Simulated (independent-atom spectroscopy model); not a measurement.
Calculated for a thin film: kinematic factor at the mean atomic weight, Rutherford cross section in the laboratory frame with L'Ecuyer screening, area = atoms × cross section. Energy loss, isotope splitting and nuclear resonances are left out, resolution is ideal, and atoms about as light as the ion give no peak. Conditions: 2 MeV ⁴He ions, scattering angle 160°.

Problem. Which composition gives this spectrum?

| energy (keV) | relative intensity |
| --- | --- |
| 1229 | 12.3 |
| 1779 | 74.0 |
| 1812 | 100.0 |

In this model the signal per atom, relative to the largest, is 0.0614 for the peak at 1229, 0.740 for the peak at 1779, 1.00 for the peak at 1812.

A. CsGdS₂
B. Cs₂GdS
C. Cs₂Gd₂S
D. Cs₂Gd₃S₄

Solution. A. Assignments: 1229 S, 1779 Cs, 1812 Gd. Intensity over signal per atom gives S 12.3/0.0614 ≈ 200, Cs 74.0/0.740 ≈ 100, Gd 100.0/1.00 ≈ 100, in the ratio 2 : 1 : 1.
